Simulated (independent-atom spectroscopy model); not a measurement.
Simulated survey. Each area is atoms × Dirac-Hartree-Slater cross section × dipole angular factor (unpolarised light) × TPP-2M mean free path, with flat transmission and tabulated elemental binding energies, so there are no chemical shifts. The TPP-2M gap parameter is set to 0, which shortens the paths if the solid is an insulator. The tabulated P 2p energy lies about 5 eV above that of elemental phosphorus, near the values of phosphates. At this photon energy non-dipole terms are ignored and TPP-2M is extrapolated. Listed are full shells bound by more than 14 eV, with kinetic energy above 150 eV and area above 1 % of the strongest (a doublet is listed only if both partners pass the cuts on binding and kinetic energy, and then whole if its stronger partner passes 1 %); Auger lines and the 2s levels of N, O and F are left out, and shallow levels are bands in real solids. Conditions: photon energy 2984.3 eV, 45° between source and analyser; density 3.564 g/cm³.

Q: Every element of the compound shows at least one peak. Which elements are present, and in what ratio?

| binding energy (eV) | relative intensity |
| --- | --- |
| 20.1 | 3.1 |
| 21.6 | 1.7 |
| 38.9 | 2.2 |
| 63.5 | 2.0 |
| 134.2 | 9.2 |
| 135.3 | 2.6 |
| 136.0 | 6.4 |
| 136.2 | 1.4 |
| 189.3 | 6.4 |
| 270.0 | 25.5 |
| 280.3 | 13.6 |
| 358.7 | 13.8 |
| 532.0 | 40.0 |
| 1070.8 | 27.6 |
| 1940.0 | 100.0 |
| 2007.0 | 50.9 |
| 2145.5 | 42.3 |
| 2216.0 | 27.3 |

In this model the signal per atom, relative to the largest, is 1.00 for the peak at 1940.0, 0.276 for the peak at 1070.8, 0.423 for the peak at 2145.5, 0.100 for the peak at 532.0.

A: NaSrPO₄. Assignments: 20.1 Sr 4p3/2, 21.6 Sr 4p1/2, 38.9 Sr 4s, 63.5 Na 2s, 134.2 Sr 3d5/2, 135.3 P 2p3/2, 136.0 Sr 3d3/2, 136.2 P 2p1/2, 189.3 P 2s, 270.0 Sr 3p3/2, 280.3 Sr 3p1/2, 358.7 Sr 3s, 532.0 O 1s, 1070.8 Na 1s, 1940.0 Sr 2p3/2, 2007.0 Sr 2p1/2, 2145.5 P 1s, 2216.0 Sr 2s. Intensity over signal per atom gives Sr 100.0/1.00 ≈ 100, Na 27.6/0.276 ≈ 100, P 42.3/0.423 ≈ 100, O 40.0/0.100 ≈ 400, in the ratio 1 : 1 : 1 : 4.
